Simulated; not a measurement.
# Relaxing a structure of ZnAu

The start is a generated cell, ZnAu built in the AFLOW prototype AB_oP8_62_c_c (B27, as in FeB). Cell shape, volume and atoms are optimised at zero target pressure with PBE (plane waves to 420 eV, PAW, scalar-relativistic). The first steps use a coarse 5×9×7 k-mesh.

Input geometry:
```
ZnAu
1.0
    6.81260     0.00000     0.00000
    0.00000     3.65240     0.00000
    0.00000     0.00000     5.02483
Zn Au
4 4
Direct
  0.82000   0.25000   0.12500
  0.32000   0.25000   0.37500
  0.18000   0.75000   0.87500
  0.68000   0.75000   0.62500
  0.12500   0.25000   0.69000
  0.62500   0.25000   0.81000
  0.87500   0.75000   0.31000
  0.37500   0.75000   0.19000
```

| Property | Result |
|---|---|
| Initial pressure | +86.3 GPa (positive: the cell is compressed) |
| Outcome | The space group stays Pnma (No. 62) (the run could not lower it), with 8 atoms in the primitive cell |
| Volume change | +8.6 %, from 15.63 to 16.98 Å³/atom |
| Shortest distances (start → end) | The closest pairs of elements (up to four, under 3.6 Å), start → end: Au–Zn 2.07 → 2.69 Å; Au–Au 3.14 → 2.90 Å; Zn–Zn 3.25 → 3.00 Å |
| Band gap at the end | no gap (metallic) |
| Optimiser moves | 33 |

The end point of the relaxation:

Space group Pnma (No. 62); a = 5.4878 Å, b = 4.4367 Å, c = 5.5780 Å, α = β = γ = 90.00°

```
atom  site  symmetry       x       y       z
----  ----  --------  ------  ------  ------
Zn      4c       .m.  0.1507  0.7500  0.1406
Au      4c       .m.  0.4549  0.2500  0.1668
```

Final values are on a 9×11×9 k-mesh of the relaxed cell. No spin polarisation in the result.

The run could not lose the symmetry of its start, so the end can be a saddle point.

The relaxed structure here is a generated cell of ZnAu: the first start was made by placing the elements on the sites of a structure type, and the end was not matched to a known phase here, so it may be hypothetical. Known forms of ZnAu include space group No. 221.
